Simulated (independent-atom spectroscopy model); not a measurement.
**K₂HgS₂: electron backscattering and penetration**

Material: K₂HgS₂, density 3.679 g/cm³ (from a DFT-relaxed cell). Monte Carlo simulation with 6000 electron tracks, free-atom Dirac elastic cross sections and the Joy-Luo stopping power; no straggling, secondaries or channelling.

Input settings:

```yaml
task: "sem"
elements: ["K", "Hg", "S"]
counts: [2, 1, 2]
density: 3.679   # g/cm^3
beam_energy: [3, 5, 7]   # keV
tilt: 30   # deg
```

Beam tilt 30° from the normal.

```tsv
beam (keV)	backscatter coefficient	mean exit energy / beam energy	depth holding 99 % of tracks (nm)	median deposition depth (nm)	radius holding 90 % of exits (nm)
3	0.39	0.72	140	38	71
5	0.39	0.72	290	82	160
7	0.40	0.73	480	140	250
```

Run: 0.57 s of CPU time on 1 thread of Intel(R) Xeon(R) Processor @ 2.60GHz (shared host), peak memory 0.87 GiB.
